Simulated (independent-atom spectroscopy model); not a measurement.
X-ray reflectivity of HfO₂ / MoSe₂ / TiO₂ / WS₂ / GaAs

Model calculation of the specular X-ray reflectivity by Parratt recursion with Névot-Croce roughness and Henke factors; no beam divergence or background; θ is the grazing angle of incidence, not 2θ. Photon energy 17479.3 eV; layers from the top.

```tsv
layer	density (g/cm³)	thickness (nm)	roughness of its top (nm)
HfO₂	9.14	11	0.3
MoSe₂	6.05	14.2	0.41
TiO₂	4.02	23	0.72
WS₂	6.41	6.02	0.18
GaAs	5.32	substrate	0.76
```

```
θ (°)  log₁₀ R
 0.06    -0.02
 0.07    -0.03
 0.08    -0.03
 0.09    -0.04
  0.1    -0.04
 0.11    -0.05
 0.12    -0.06
 0.13    -0.07
 0.14    -0.08
 0.15    -0.10
 0.16    -0.16
 0.17    -0.20
 0.18    -0.35
 0.19    -0.41
  0.2    -0.45
 0.21    -0.72
 0.22    -0.92
 0.23    -1.07
 0.24    -1.63
 0.25    -1.70
 0.26    -1.55
 0.27    -1.93
 0.28    -2.06
 0.29    -1.79
  0.3    -1.86
 0.31    -1.91
 0.32    -1.75
 0.33    -1.71
 0.34    -1.87
 0.35    -2.12
 0.36    -2.23
 0.37    -2.26
 0.38    -2.42
 0.39    -2.67
  0.4    -2.66
 0.41    -2.61
 0.42    -2.85
 0.43    -3.25
 0.44    -2.84
 0.45    -2.62
 0.46    -2.72
 0.47    -2.78
 0.48    -2.60
 0.49    -2.55
  0.5    -2.76
 0.51    -3.06
 0.52    -2.90
 0.53    -2.81
 0.54    -3.03
 0.55    -3.36
```

The reflectivity stays below one half from 0.18° on. Away from its ends the grid shows 7 minima deeper than 0.02 in log₁₀ R, and log₁₀ R is -3.4 at 0.55°. Above the critical angle this step would barely resolve the fastest fringes.
